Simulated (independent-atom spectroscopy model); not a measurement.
**X-ray reflectivity of Bi₂Se₃ / CaF₂ / Si**

Model calculation of the specular X-ray reflectivity by Parratt recursion with Névot-Croce roughness and Henke factors; no beam divergence or background; θ is the grazing angle of incidence, not 2θ. Photon energy 8047.8 eV; layers from the top.

```
 layer  density (g/cm³)  thickness (nm)  roughness of its top (nm)
Bi₂Se₃             6.35            2.81                       0.51
  CaF₂             2.82            28.1                       0.93
    Si             2.33       substrate                       0.85
```

```
θ (°)  log₁₀ R
 0.08    -0.02
 0.11    -0.03
 0.14    -0.04
 0.17    -0.05
  0.2    -0.07
 0.23    -0.14
 0.26    -0.50
 0.29    -0.88
 0.32    -0.94
 0.35    -1.21
 0.38    -1.37
 0.41    -1.39
 0.44    -1.49
 0.47    -1.67
  0.5    -1.78
 0.53    -1.80
 0.56    -1.87
 0.59    -2.01
 0.62    -2.13
 0.65    -2.17
 0.68    -2.21
 0.71    -2.32
 0.74    -2.45
 0.77    -2.53
  0.8    -2.57
 0.83    -2.63
 0.86    -2.75
 0.89    -2.87
 0.92    -2.93
 0.95    -2.98
 0.98    -3.06
 1.01    -3.19
 1.04    -3.30
 1.07    -3.35
  1.1    -3.40
 1.13    -3.50
 1.16    -3.63
 1.19    -3.71
 1.22    -3.75
 1.25    -3.82
 1.28    -3.93
 1.31    -4.04
 1.34    -4.10
 1.37    -4.13
  1.4    -4.20
 1.43    -4.31
 1.46    -4.38
 1.49    -4.41
 1.52    -4.45
 1.55    -4.52
```

The reflectivity stays below one half from 0.26° on. Away from its ends the grid shows no minima deeper than 0.02 in log₁₀ R, and log₁₀ R is -4.5 at 1.55°.
